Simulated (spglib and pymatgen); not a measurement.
**HgTe: one structure**

```
CELL_PARAMETERS angstrom
      4.66293     0.00000     0.00000
     -2.33147     4.03822     0.00000
      0.00000     0.00000    10.40800
ATOMIC_POSITIONS crystal
  Hg 0.68832 0.68832 0.00000
  Hg 0.31168 0.00000 0.66667
  Hg 0.00000 0.31168 0.33333
  Te 0.51372 0.51372 0.50000
  Te 0.48628 0.00000 0.16667
  Te 0.00000 0.48628 0.83333
```

Compute the reciprocal basis b1, b2, b3 (a_i·b_j = 2π δ_ij).

rows in 1/Å:
```
1.3475  0.7780  0.0000
0.0000  1.5559  0.0000
0.0000  0.0000  0.6037
```

Zone volume 1.266 Å⁻³.

Reduce the Γ-centred 12×12×6 Monkhorst–Pack mesh by symmetry and time reversal: how many points are left?

100 of 864.

Give a standard band path and its points in this reciprocal basis.

One answer among several that fit: the path of Hinuma et al. (seekpath, lattice type hP2): Γ–M, M–K, K–Γ, Γ–A, A–L, L–H, H–A, L–M, H–K.

```csv
point,k1,k2,k3
Γ,0.0000,0.0000,0.0000
M,0.5000,0.0000,0.0000
K,0.3333,0.3333,0.0000
A,0.0000,0.0000,0.5000
L,0.5000,0.0000,0.5000
H,0.3333,0.3333,0.5000
```

The structure is the DFT-relaxed one (GGA, GGA+U or r2SCAN) of Materials Project entry mp-1071269. (spglib and pymatgen; tolerance 0.01 Å.)
